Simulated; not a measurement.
**Ac2Te in the antiCdI2 structure**

The computed numbers are results of PBE, scalar-relativistic (no spin polarisation) in a plane-wave PAW code at 600 eV, 10×10×6 k-mesh, Gaussian smearing of 0.05 eV; PAW files: the program's generated set soft_2.

```cif
data_structure
_symmetry_space_group_name_H-M 'P-3m1'
_symmetry_Int_Tables_number 164
_cell_length_a 4.3611
_cell_length_b 4.3611
_cell_length_c 7.8204
_cell_angle_alpha 90.000
_cell_angle_beta 90.000
_cell_angle_gamma 120.000
_cell_volume 128.81
loop_
_atom_site_label
_atom_site_type_symbol
_atom_site_symmetry_multiplicity
_atom_site_Wyckoff_symbol
_atom_site_fract_x
_atom_site_fract_y
_atom_site_fract_z
_atom_site_occupancy
Ac1 Ac 2 d 0.33333 0.66667 0.28755 1
Te1 Te 1 a 0.00000 0.00000 0.00000 1
```

The cell came from substitution into a structure type; whether the compound takes it is for experiment to say.

The cell is relaxed to zero pressure at this level.

The run used a cell of 3 atoms; the mesh refers to it.

```json
{
  "Volume": "42.94 Å³/atom",
  "Band gap": "zero (metallic)",
  "Density of states at the Fermi level": "about 0.4 states/(eV·atom)",
  "Bader charges": "Ac 0.68; Te -1.36 e",
  "f electrons (orthogonalised atomic orbitals)": "Ac 0.31",
  "Formation energy from the elements (0 K, uncorrected)": "-0.84 eV/atom",
  "Bulk modulus (Birch–Murnaghan)": "30 GPa"
}
```

A formal count (Ac³⁺, Te²⁻) leaves 4 electrons a formula unit beyond the anions' closed shells. They go into the bands above the anion p states, which fits the metal found.

The equation of state has an unusual shape (B0′ outside 2.8 to 7.5), so B0 is less sure. Scalar-relativistic only: spin–orbit splittings of the heavy atoms' levels are missing.

Wall-clock times with 3 atoms in the input, where recorded: PBE fixed-volume relaxation (7 runs), 2 to 2.8 min each; PBE single point, 3.2 min. They ran on 2 threads of Arm Neoverse N1. Launch command: `dft run input.yaml --threads 2 --pin off --max-ram 3072MiB --backend cpu --events-out ev --progress --plain --runs-dir out`. This isn't a like-for-like benchmark. The hosts were shared, so the times are rough. The program was a development build.
